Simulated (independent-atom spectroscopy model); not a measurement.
Calculated for a thin film: kinematic factor at the mean atomic weight, Rutherford cross section in the laboratory frame with L'Ecuyer screening, area = atoms × cross section. Energy loss, isotope splitting and nuclear resonances are left out, resolution is ideal, and atoms about as light as the ion give no peak. Conditions: 0.2 MeV ¹H ions, scattering angle 160°.

Question: Which composition gives this spectrum?

| energy (keV) | relative intensity |
| --- | --- |
| 170.3 | 100.0 |
| 181.4 | 39.5 |

In this model the signal per atom, relative to the largest, is 0.362 for the peak at 170.3, 1.00 for the peak at 181.4.

A. Ca₂Mg
B. CaMg₅
C. Ca₅Mg
D. CaMg₇

Answer: D. Assignments: 170.3 Mg, 181.4 Ca. Intensity over signal per atom gives Mg 100.0/0.362 ≈ 280, Ca 39.5/1.00 ≈ 39, in the ratio 7 : 1.
